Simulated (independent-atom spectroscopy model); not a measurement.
Simulated ion backscattering from a thin film (Rutherford cross sections with L'Ecuyer screening, mean atomic weights, no energy loss or resonances); ideal resolution, and atoms about as light as the ion give no peak. Conditions: 2 MeV ⁴He ions, scattering angle 165°.

Problem. Which composition gives this spectrum?

```
energy (keV)  relative intensity
        1595               100.0
        1711                67.2
        1811                97.4
```

In this model the signal per atom, relative to the largest, is 0.228 for the peak at 1595, 0.460 for the peak at 1711, 1.00 for the peak at 1811.

A. TbGa₃Ru
B. Tb₂Ga₁₁Ru₂
C. Tb₂Ga₉Ru₃
D. Tb₂Ga₁₁Ru₅

Solution. C. Assignments: 1595 Ga, 1711 Ru, 1811 Tb. Intensity over signal per atom gives Ga 100.0/0.228 ≈ 440, Ru 67.2/0.460 ≈ 150, Tb 97.4/1.00 ≈ 97, in the ratio 9 : 3 : 2.
